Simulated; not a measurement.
Unnamed-code input:

Unnamed-code input:
```yaml
crystal:
  lattice:
    - [3.2623314789, 0.0, 0.0]
    - [-1.6311657395, 2.8252619363, 0.0]
    - [0.0, 0.0, 10.6137343588]
  atoms:
    - { symbol: Pr, position: [0.0, 0.0, 0.0], spin: 2.22 }
    - { symbol: Pr, position: [0.0, 0.0, 0.5], spin: 2.22 }
    - { symbol: Pr, position: [0.3333333333, 0.6666666667, 0.25], spin: 2.24 }
    - { symbol: Pr, position: [0.6666666667, 0.3333333333, 0.75], spin: 2.24 }
kpoints:
  mp_grid: { grid: [14, 14, 4] }
basis: { xc_grid: 2 }
hamiltonian:
  xc: pbe
  dispersion: d3bj
  pseudopotentials: { kind: paw }
magnetization: { spin_polarized: true }
scf:
  occupations: { method: gaussian, width: 0.1 }
relax:
  f_tol: 0.01
  max_steps: 60
  cell: { stress_tol: 0.008 }
output: { eigenvalues: true, populations: true }
```

Output (shortened):

```
Relaxation: its limit of steps is 60 (relax.max_steps)
Pr: projections on atomic orbitals take those of the free atom [Kr 4d10] 4f3 5s2 5p6 5d0 6s2, of charge +0.00 (hamiltonian.pseudopotentials.projection_atoms) …
Pseudopotentials: kind: paw
Pseudopotential: Pr, paw, valence charge 13
Functional definition: PBE
Crystal: 4 atoms, lattice volume = 97.826 Å³
Basis set: ecut = 420 eV, 1955 PW (Γ), exchange–correlation on 48×48×144 points (8 copies of the dense FFT grid, shifted against one another)
Bands: 59, of which v1, the nominal top of the filled ones, is band 26 counted from 1 (25 counted from 0)
Symmetry: 24 space group operations
Space group: P63/mmc (ITA 194), of the structure as read, at distance tolerance 4.6e-5 Å
k-points: 72 of 784
Initial density: superposition of atomic densities (chi_scale 0.1, normalization cell)
Starting moments: Σ|m| = 8.92 μB on 4 of 4 sites
Initial wavefunctions: pseudopotential atomic-orbital guess
Eigensolver: davidson
Functional: x = pbe(κ = 0.804, μ = 0.2195149727645171), c = pbe(β = 0.06672455060314922)
Mixer restart at iter 1: flushing history
all-band conjugate gradients solve this SCF's bands
spin=Collinear: Kerker preconditioning applied to the charge; magnetization (m = ρ↑ − ρ↓) channel mixes plain (no charge-response kernel on spin).
SCF 1 converged in 13 iterations: F = -27739.623927 eV  dr2 = 6.58e-8
relax step   1: F+E_penalty+E_count = -27739.62392706 eV  Δ(F+E_penalty+E_count) = +0.000e0 eV  max|allowed force component| = 2.660e-17 eV/Å  Δτ_max = 0.0000 Å  P = -0.111 GPa  Ω = 97.826 Å³  (13 SCF iters, dr2 threshold 1.00e-7 eV, accepted)
density extrapolation: transplant  |δρ|_rms = 1.104e-1 e/Å³  SAD shift = 1.124e-3 e/Å³
Crystal: 4 atoms, lattice volume = 97.558 Å³
Initial density: handed on by an earlier stage of this run
Starting moments: Σ|m| = 8.92 μB on 4 of 4 sites; this step starts from the density that it was given
Initial wavefunctions: those handed on with the density
spin=Collinear: Kerker preconditioning applied to the charge; magnetization (m = ρ↑ − ρ↓) channel mixes plain (no charge-response kernel on spin).
SCF 2 converged in 10 iterations: F = -27739.624152 eV  dr2 = 3.72e-9
relax step   2: F+E_penalty+E_count = -27739.62415163 eV  Δ(F+E_penalty+E_count) = -2.246e-4 eV  max|allowed force component| = 3.123e-17 eV/Å  Δτ_max = 0.0000 Å  P = -0.052 GPa  Ω = 97.558 Å³  energy of the carried Pulay correction = +8.643e-5 eV  (10 SCF …
density extrapolation: transplant  |δρ|_rms = 1.103e-1 e/Å³  SAD shift = 1.063e-3 e/Å³
Crystal: 4 atoms, lattice volume = 97.306 Å³
spin=Collinear: Kerker preconditioning applied to the charge; magnetization (m = ρ↑ − ρ↓) channel mixes plain (no charge-response kernel on spin).
SCF 3 converged in 10 iterations: F = -27739.624273 eV  dr2 = 4.46e-10
relax step   3: F+E_penalty+E_count = -27739.62427256 eV  Δ(F+E_penalty+E_count) = -1.209e-4 eV  max|allowed force component| = 1.446e-17 eV/Å  Δτ_max = 0.0000 Å  P = +0.001 GPa  Ω = 97.306 Å³  energy of the carried Pulay correction = +1.669e-4 eV  (10 SCF …
Crystal: 4 atoms, lattice volume = 97.306 Å³
Initial wavefunctions: pseudopotential atomic-orbital guess (no wavefunctions were taken with the density)
spin=Collinear: Kerker preconditioning applied to the charge; magnetization (m = ρ↑ − ρ↓) channel mixes plain (no charge-response kernel on spin).
SCF 4 converged in 10 iterations: F = -27739.624122 eV  dr2 = 6.21e-13
relax step   4: F+E_penalty+E_count = -27739.62412177 eV  Δ(F+E_penalty+E_count) = +1.508e-4 eV  max|allowed force component| = 2.313e-17 eV/Å  Δτ_max = 0.0000 Å  P =  0.000 GPa  Ω = 97.306 Å³  stress off target by 3.16e-3 GPa  SCF on the basis re-selected at …
the relaxation's final electronic state is not compared with the one that a single-point calculation of its input finds at the relaxed geometry …
SCF converged after 10 iterations
Magnetization: 8.7771 μB (30.3886 up, 21.6114 down)
Absolute magnetization: 8.7771 μB (∫|ρ↑−ρ↓|, with the PAW one-centre terms)
Spin contamination: 0.0488 ħ² per cell (⟨S²⟩ above its minimum at these occupations)
Per-site moments (μB) at R_I (Å): [(2.027222507776878, 1.3399610998091516), (2.0272225077768797, 1.3399610998091516), (2.0326907502613487, 1.3399610998091516), (2.032690750261349, 1.3399610998091516)]
Free energy (F): -27739.624122 eV
Harris-Foulkes:  -27739.624122 eV  (|F-HF|=1.46e-11)
Internal energy: -27739.491374 eV  (E = F + TS)
E sigma→0 (E₀):  -27739.557748 eV
Entropy (-TS):   -0.132748 eV (-33.187 meV/atom)
Fermi energy:    17.606262 eV
--- Per-component energies (eV) ---
  E_band       = 199.585301
  E_kinetic    = 1403.775481
  E_local      = -1666.523165  (includes V_loc(G=0)·N_el)
  E_nonlocal   = 246.348873
  E_hartree    = 608.646469
  E_xc         = -904.987165
  E_vxc        = -996.512069  (∫ρ·V_xc dr)
  E_paw        = -22573.036955  (= ΣΔE_a)
  E_vpaw       = -4.796785  (= ΣTr[D̂ρ^β])
  E_aug_tail   =  0.000000  (compensation charges beyond the density's cutoff)
  E_ewald      = -4851.444590
  E_disp       = -2.270322  (pairwise vdW)
  E_smearing   = -0.132748  (= −TS)
  E_closure    = 0.000000  (closes the sum)
  Σ components = -27739.624122   (vs F -27739.624122, Δ=0.00e0)
--- Forces (eV/Å), atoms counted from 1 ---
  atom   1  Pr     0.00000000     0.00000000     0.00000000
  atom   2  Pr     0.00000000     0.00000000     0.00000000
  atom   3  Pr     0.00000000     0.00000000     0.00000000
  atom   4  Pr     0.00000000     0.00000000     0.00000000
  max |Σ_I F_I| component: 0.0 eV/Å
--- Stress (GPa, compression-positive) ---
        0.001088       0.000000       0.000000
        0.000000       0.001088       0.000000
        0.000000       0.000000      -0.003164
  P = ⅓ Tr σ = -0.0003 GPa (-0.003 kbar)
  The stress holds the Pulay correction. Without it, at fixed plane waves, as pw.x and ABINIT print it: P = -0.0521 GPa
  The stress includes an estimate of the error left by incomplete SCF convergence (largest component 0.0000 GPa).
--- Band table (eV; the first three rows and the last of 144) ---
  k-point 0 ↑: bands = ["-18.6289", "-18.3440", "-18.3330", "-18.0232", "-2.0295", "-0.5783", "-0.5675", "0.7710", "0.7710", "0.9704", "0.9704", "0.9753", "0.9753", "1.1846", "1.1846", "1.1929", "14.4639", "15.2085", "15.7355", "15.7981", "17.2133", …
  k-point 1 ↑: bands = ["-18.6076", "-18.4524", "-18.2209", "-18.0482", "-1.9255", "-1.1559", "0.0530", "0.7860", "0.7860", "0.8945", "0.8945", "1.0410", "1.0527", "1.0527", "1.1681", "1.1681", "14.6598", "15.2598", "15.6010", "15.6581", "17.2050", "17.2077", …
  k-point 2 ↑: bands = ["-18.5462", "-18.5462", "-18.1184", "-18.1184", "-1.6239", "-1.6239", "0.6278", "0.6278", "0.8292", "0.8292", "0.8292", "0.8292", "1.1215", "1.1215", "1.1215", "1.1215", "15.1581", "15.1581", "15.4036", "15.4036", "17.1511", "17.1511", …
  k-point 71 ↓: bands = ["-16.9683", "-16.9683", "-16.9301", "-16.9301", "-0.6737", "-0.6737", "-0.4762", "-0.4762", "-0.0656", "-0.0656", "0.1740", "0.1740", "1.0431", "1.0431", "1.2112", "1.2112", "15.9313", "15.9313", "17.4558", "17.4558", "17.7695", …
  band table: 59 of 59 bands, residual norms ≤ 1.0e-3 eV
--- Relaxed structure (3 steps of the walk, 3 accepted, 1 SCFs on fresh bases) ---
  F+E_penalty+E_count = -27739.62412177 eV   max|allowed force component| = 2.313e-17 eV/Å   (the final SCF, on the basis selected at the relaxed cell)
to start a new deck from the relaxed geometry:
  cell:  # Å, volume = 97.3065 Å³
    - [3.2563491298198355, 2.8814587043585135e-11, 0.0]
    - [-1.628174564934872, 2.820081070000921, 0.0]
    - [0.0, 0.0, 10.596178869284174]
  atoms:
    - { symbol: Pr, position: [0.0, 0.0, 0.0] }
    - { symbol: Pr, position: [0.0, 0.0, 0.5] }
    - { symbol: Pr, position: [0.33333333333333337, 0.6666666666666667, 0.25] }
    - { symbol: Pr, position: [0.6666666666666669, 0.33333333333333337, 0.75] }
--- Löwdin populations: 4 sites ---
  site symbol       q [e]    m [muB]
     0     Pr     12.9754     2.1861
     1     Pr     12.9754     2.1861
     2     Pr     12.9811     2.1885
     3     Pr     12.9811     2.1885
  spilling = 0.001674 (of n_electrons = 52.000000)
```

Cost: around 5 core-minutes (rough) on shared cores.

Space group P6_3/mmc (dhcp (α-La type)). The PBE+D3(BJ) relaxation kept the symmetry of its start. The runs shown start from the moments given; the last run of the workflow is ferromagnetic, the only order run, not a proven ground state. Caveat: open 4f shells can settle in a state that is not the lowest. No Hubbard U is applied, and the 4f electrons are treated as band states. The relaxed cell is far smaller than that measured for praseodymium at ambient pressure, so it is a collapsed state and not a guide to the real metal's lattice constants. The pairwise dispersion correction was not fitted to metals. Spin–orbit coupling is left out wherever it is not named.

Potentials: the later of the program's two PAW sets.

The unnamed code is a plane-wave DFT program.
